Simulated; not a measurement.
This input for AcAs in the NiAs-type structure was spoiled on purpose:

```yaml
crystal:
  lattice:
    - [4.413628710412, 0.0, 0.0]
    - [-2.206814355206, 3.822314586089, 0.0]
    - [0.0, 0.0, 7.7770541614]
  atoms:
    - { symbol: Ac, position: [0.0, 0.0, 0.0] }
    - { symbol: Ac, position: [0.0, 0.0, 0.5] }
    - { symbol: As, position: [0.3333333333333, 0.6666666666667, 0.25] }
    - { symbol: As, position: [0.6666666666667, 0.3333333333333, 0.75] }
basis:
  ecutwfc: 600
  ecutrho_ratio: 5
kpoints:
  mp_grid: { grid: [1, 1, 1] }
hamiltonian:
  xc: pbesol
scf:
  occupations: { method: gaussian, width: 0.05 }
  max_iter: 75
output:
  forces: true
  stress: true
```

Launched as:
```sh
dft run input.yaml --threads 4 --pin off --max-ram 4096MiB --backend cpu --events-out ev --progress --plain --runs-dir out
```

What the program printed:

SCF trace (energy estimate counted from the last row):
```tsv
iteration	ΔE (eV)	density residual (eV)
1	-2.642	9.01e0
2	-0.640	3.07e0
3	-0.432	2.52e0
4	-0.043	1.28e0
5	-0.287	2.10e0
6	-0.148	1.55e0
7	2.5e-03	3.25e-1
8	-0.038	6.57e-1
9	-0.009	2.06e-1
10	-1.3e-04	5.59e-3
11	-1.3e-03	3.44e-2
12	-1.0e-03	2.44e-2
13	-1.9e-04	4.16e-3
14	-3.5e-05	1.05e-4
15	0.000	2.39e-6
16	0.000	3.10e-8
```

```
SCF 1 converged in 16 iterations: F = -41342.073074 eV  dr2 = 3.10e-8
SCF converged after 16 iterations
Free energy (F): -41342.073074 eV
E sigma→0 (E₀):  -41342.033019 eV
Entropy (-TS):   -0.080111 eV (-20.028 meV/atom)
Fermi energy:    11.268150 eV
--- Forces (eV/Å), atoms counted from 1 ---
  atom   1  Ac     0.00000000     0.00000000     0.00000000
  atom   2  Ac     0.00000000     0.00000000     0.00000000
  atom   3  As     0.00000000     0.00000000     0.00000000
  atom   4  As     0.00000000     0.00000000     0.00000000
--- Stress (GPa, compression-positive) ---
       13.024269       0.000000       0.000000
        0.000000      13.024269       0.000000
        0.000000       0.000000     -18.030313
  P = ⅓ Tr σ = 2.6727 GPa (26.727 kbar)
```

Question: What is wrong with it?

Answer: One k-point for a small cell. Against the sound input: kpoints.mp_grid.grid: [8, 8, 4] → [1, 1, 1] (the cap on iterations is only a precaution).

The run converged all the same, so nothing but a comparison shows the fault. Its energy lies 1446 meV/atom from the sound one. It ran for 2.2 s on 4 threads of Arm Neoverse N1 (shared host), peak memory 0.53 GiB. The run before the change (PBEsol, 600 eV, 8×8×4 mesh) gave:

```tsv
run	P (GPa)	gap on the mesh (eV)	cell moment (μB)	largest force component (eV/Å)
sound	0.0	metal	–	0.000
spoiled	2.7	0.03	–	0.000
```

The structure was built from a prototype; whether the compound forms in it isn't claimed.
